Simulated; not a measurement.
Data:

KErTe2:
```xyz
4
Lattice="2.2278 1.2862 8.1892 -2.2278 1.2862 8.1892 0.0000 -2.5724 8.1892" Properties=species:S:1:pos:R:3 pbc="T T T"
K      0.0000     0.0000    12.2838
Er     0.0000     0.0000     0.0000
Te     0.0000     0.0000     6.4829
Te     0.0000     0.0000    18.0847
```
Starting moments (μB, in the order of the atoms K Er Te Te): 0.0 2.9 0.0 0.0.

This is the r²SCAN-relaxed structure.

**Question.** All from r²SCAN (plane waves, PAW), unless another level is named. Give the band gap.

**Answer.** 0.31 eV (indirect).

**Question.** What about the smallest direct gap on the standard path?

**Answer.** 0.41 eV.

**Question.** Predict the valence-band maximum.

**Answer.** at Γ.

**Question.** Predict the conduction-band minimum.

**Answer.** at F (3 equivalent valleys).

Space group R-3m. The workflow started from an entry of the Crystallography Open Database (COD). Its standing as an ambient phase is unchecked. The cell was relaxed with r²SCAN under the symmetry of its start; its stability against distortions is not shown here. Magnetic state: ferromagnetic, the only order run, not a proven ground state. The cell computed holds one magnetic atom, so no antiferromagnetic order was within reach. Caveat: open 4f shells can settle in a state that is not the lowest. Other orbital occupations within this spin state were not tried. No Hubbard U is applied. Spin–orbit coupling is left out wherever it is not named.

Potentials: the later of the program's two PAW sets.
